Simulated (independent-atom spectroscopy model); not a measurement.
Electron backscattering and penetration of CaP₂H₄O₄

Material: CaP₂H₄O₄, density 2.043 g/cm³ (from a DFT-relaxed cell). Monte Carlo simulation with 6000 electron tracks, free-atom Dirac elastic cross sections and the Joy-Luo stopping power; no straggling, secondaries or channelling.

Beam tilt 70° from the normal.

```
beam (keV)  backscatter coefficient  mean exit energy / beam energy  depth holding 99 % of tracks (nm)  median deposition depth (nm)  radius holding 90 % of exits (nm)
         7                     0.47                            0.74                                570                           140                                430
        10                     0.47                            0.75                               1000                           250                                790
        30                     0.47                            0.76                               7100                          1800                               5300
```

Run: 0.93 s of CPU time on 1 thread of Intel(R) Xeon(R) Processor @ 2.60GHz (shared host), peak memory 0.87 GiB.
